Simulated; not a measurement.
Formation energies at 0 K from PBE (plane waves, PAW), against the elements in the same set-up, with no fitted corrections:

```tsv
phase	ΔH_f (eV/atom)
TaAs2, C2/m (Ta on 4i, As on 4i, As on 4i)	-0.472
Ta5As4, I4/m (Ta on 8h, Ta on 2a, As on 8h)	-0.522
```

**Question.** Is TaAs, I4_1md (Ta on 4a, As on 4a) stable against these phases and the elements? Estimate its formation energy too.

**Answer.** Its ΔH_f is -0.545 eV/atom. The lowest competing mixture is 0.75 Ta5As4 + 0.25 TaAs2 (fractions of atoms) at -0.510 eV/atom, so it lies 36 meV/atom below it and is stable within this set. The full set behind this holds at least three quarters of the ordered compounds of these elements in the selection from the Crystallography Open Database that was checked; others could change the result.

Standing as an ambient phase not checked: TaAs2, C2/m (Ta on 4i, As on 4i, As on 4i); Ta5As4, I4/m (Ta on 8h, Ta on 2a, As on 8h). All cells were relaxed under the symmetry of their starts (and spin orders); stability against distortions was not tested throughout. Rows with no word on spin ran without spin polarisation. Scalar-relativistic: spin–orbit coupling is off unless named, which matters more the heavier the elements.

Potentials: the earlier of the program's two PAW sets.

Formation energies count from the lowest solids of the elements computed at the same level, not from gases.
